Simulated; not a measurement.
**CsCl-type ThAs**

Computed with an electronic-structure code (plane waves, PAW, 420 eV cutoff): LDA, scalar-relativistic, no spin polarisation, 10×10×10 k-mesh, Gaussian smearing of 0.05 eV; PAW files: the program's generated set soft_2.

```yaml
crystal:
  lattice:
    - [3.57982, 0.00000, 0.00000]
    - [0.00000, 3.57982, 0.00000]
    - [0.00000, 0.00000, 3.57982]
  atoms:
    - { symbol: Th, position: [0.00000, 0.00000, 0.00000] }
    - { symbol: As, position: [0.50000, 0.50000, 0.50000] }
```

This is a trial structure; measured cells of the compound in the Crystallography Open Database are in space group Fm-3m (rock salt).

The cell above was scaled in volume, its shape and atoms being fixed by the lattice's symmetry. Energies are counted from the cell above.

```csv
V (Å³/atom),ΔE (meV/atom),P from the stress (GPa)
22.020,13.51,4.93
22.479,3.22,2.33
22.938,0.00,-0.02
23.397,3.17,-2.13
23.855,12.11,-4.04
```

Problem. Do the energies and the pressures agree? Compare −ΔE/ΔV between neighbouring points (1 meV/Å³ = 0.1602 GPa) with the mean of their pressures.

Solution. 
```
interval (Å³/atom)  −ΔE/ΔV (GPa)  mean P (GPa)
    22.02 to 22.48           3.6           3.6
    22.48 to 22.94           1.1           1.2
    22.94 to 23.40          -1.1          -1.1
    23.40 to 23.86          -3.1          -3.1
```
They differ by 0.04 GPa at most.

Problem. What do the two routes give for V0, B0 and B0′?

Solution. A third-order Birch–Murnaghan fit of the energies: V0 = 22.93 Å³/atom, B0 = 112 GPa, B0′ = 4.1. A polynomial of P in ln V, with B = −dP/d ln V at P = 0: V0 = 22.93 Å³/atom, B0 = 111 GPa, B0′ = 4.1.

B0·V0 = 111.5 GPa × 22.93 Å³ = 15.96 eV/atom sets the scale: near the minimum ΔE ≈ ½ B0 V0 x², with x = V/V0 − 1, and a pressure of 1.1 GPa squeezes the volume by about 1 %. At the ends of the curve: x = −4.0 % predicts 12.6 meV/atom and the run gives 13.5; x = +4.0 % predicts 12.9 meV/atom and the run gives 12.1. The curve is steeper than the parabola on the compressed side and flatter on the expanded side: the bulk modulus rises with pressure.

No spin–orbit coupling, a notable omission for heavy elements. The cell is a metal with an odd number of electrons, and spin polarisation wasn't tried.

Run times: 5 of the runs behind this (LDA single point; inputs of 2 atoms) took 1.4 to 3.6 s of wall time each (median 1.7 s), on 4 threads (processor not recorded). The program was a development build.
